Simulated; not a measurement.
Here is the system:

RhCl$_{3}$:
Space group C2/m (No. 12); a = 5.9770 Å, b = 10.3532 Å, c = 6.0273 Å, α = γ = 90.00°, β = 108.33°

```csv
atom,site,symmetry,x,y,z
Rh,4g,2,0.0000,0.1666,0.0000
Cl,8j,1,0.2473,0.3250,0.2289
Cl,4i,m,0.2223,0.0000,0.2306
```
(The calculation used a cell of 8 atoms; values per cell refer to that cell.)

This is the r²SCAN+D4-relaxed structure.

Problem. All from r²SCAN+D4 in a plane-wave PAW code, unless another level is named. Predict the hole effective mass with spin–orbit coupling.

Solution. 1.3, 2.0, 3.9 mₑ (principal values).

Problem. Predict the smallest direct gap on the standard path.

Solution. 1.89 eV.

Problem. What about the hole effective mass?

Solution. 1.2, 1.9, 3.3 mₑ (principal values).

Problem. Give the weight of the valence-edge state by species (Voronoi cells).

Solution. Rh 50 %, Cl 50 %.

The first step of the workflow began from a Materials Project structure, measured or hypothetical; the Crystallography Open Database files this formula in space group No. 12, but the cells were not matched. Whether it is the stable phase at ambient conditions was not checked. Symmetry was held in the r²SCAN+D4 relaxation; its stability against distortions is not shown here. No spin polarisation was allowed. Scalar-relativistic: spin–orbit coupling is off unless named, which matters more the heavier the elements.

Potentials: the later of the program's two PAW sets.
